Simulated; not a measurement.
SiC (4H polytype, P6_3mc) under volume change, DFT-PBEsol with PAW potentials, shape and atoms relaxed at each volume.

| V (Å³/atom) | E − E(relaxed) (meV/atom) | P (GPa) | gap on the k-mesh (eV) |
|---|---|---|---|
| 9.405 | 67.7 | 25.17 | 2.13 |
| 9.715 | 28.6 | 15.52 | 2.13 |
| 10.025 | 6.8 | 7.19 | 2.12 |
| 10.335 | 0.0 | 0.00 | 2.12 |
| 10.645 | 6.2 | -6.21 | 2.11 |
| 10.955 | 23.5 | -11.57 | 2.10 |
| 11.265 | 50.4 | -16.18 | 2.09 |

Question: What does a third-order Birch–Murnaghan fit give for V₀, B₀ and B′?

Answer: V₀ = 10.33 Å³/atom, B₀ = 222 GPa, B′ = 3.9.

Question: How does the gap respond to pressure near equilibrium?

Answer: dE_g/d ln V ≈ -0.3 eV, so dE_g/dP = −(dE_g/d ln V)/B₀ ≈ 1 meV/GPa (a rough figure, for the gap sampled on this mesh).

The cell was relaxed with PBEsol under the symmetry of its start.

Potentials: the earlier of the program's two PAW sets. The files were generated under PBE; for other functionals the program regenerates the frozen cores, and for LDA and PBEsol the local potential too.
